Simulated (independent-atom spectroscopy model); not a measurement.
**La₃AlN: electron backscattering and penetration**

Material: La₃AlN, density 5.738 g/cm³ (from a DFT-relaxed cell). Simulated by single-scattering Monte Carlo in a thick homogeneous target (6000 tracks per energy, so values carry statistical noise): Dirac partial-wave elastic cross sections of free atoms and continuous slowing down by the Joy-Luo formula, without straggling or secondary electrons. Tracks are followed down to 3 % of the beam energy or 100 eV, whichever is larger.

Input settings:

```yaml
task: "sem"
elements: ["La", "Al", "N"]
counts: [3, 1, 1]
density: 5.738   # g/cm^3
beam_energy: [2, 7, 20]   # keV
tilt: 30   # deg
```

Beam tilt 30° from the normal.

```
beam (keV)  backscatter coefficient  mean exit energy / beam energy  depth holding 99 % of tracks (nm)  median deposition depth (nm)  radius holding 90 % of exits (nm)
         2                     0.42                            0.72                                 53                            14                                 26
         7                     0.43                            0.74                                320                            89                                170
        20                     0.45                            0.76                               1600                           470                                890
```

Run: 0.93 s of CPU time on 1 thread of Intel(R) Xeon(R) Processor @ 2.60GHz (shared host), peak memory 0.87 GiB.
